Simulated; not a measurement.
KF (rock salt, Fm-3m) under volume change, PBE in a plane-wave PAW code, scaled uniformly.

```tsv
V (Å³/atom)	E − E(relaxed) (meV/atom)	P (GPa)	gap on the k-mesh (eV)
18.119	17.6	3.43	6.46
18.716	7.3	2.08	6.28
19.313	1.8	0.95	6.12
19.911	0.0	0.00	5.96
20.508	1.6	-0.80	5.82
21.105	5.8	-1.47	5.68
21.703	12.3	-2.03	5.55
```

What does a third-order Birch–Murnaghan fit give for V₀, B₀ and B′?

V₀ = 19.91 Å³/atom, B₀ = 29.0 GPa, B′ = 4.8.

How does the gap respond to pressure near equilibrium?

dE_g/d ln V ≈ -5.0 eV, so dE_g/dP = −(dE_g/d ln V)/B₀ ≈ 170 meV/GPa (for the gap sampled on this mesh).

Symmetry was held in the PBE relaxation; phonons on a q-mesh show no instability.

Potentials: the later of the program's two PAW sets.
